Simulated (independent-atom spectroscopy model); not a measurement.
k-ratios are calculated against notional pure-element standards by Monte Carlo with 8000 tracks; absorption is included, secondary fluorescence is not, and H to Be give no line.

Q: At 15 keV and take-off angle 40° a compound of density 5.199 g/cm³ gives the k-ratios Ga Lα 0.152, Ge Lα 0.134, Te Lα 0.435. It holds only these elements. What is its simplest formula?

A: The composition follows by iterating the matrix correction: GaGeTe, with mass fractions Ga 25.8 %, Ge 26.9 %, Te 47.3 %. The matrix corrections, mass fraction over k-ratio, are Ga 1.70, Ge 2.01, Te 1.09; the escaping fractions of the generated X-rays are Ga 0.39, Ge 0.34, Te 0.90.

Run: 0.66 s of CPU time on 1 thread of Intel(R) Xeon(R) Processor @ 2.60GHz (shared host), peak memory 0.87 GiB. The time includes the standards where they had not yet been cached.
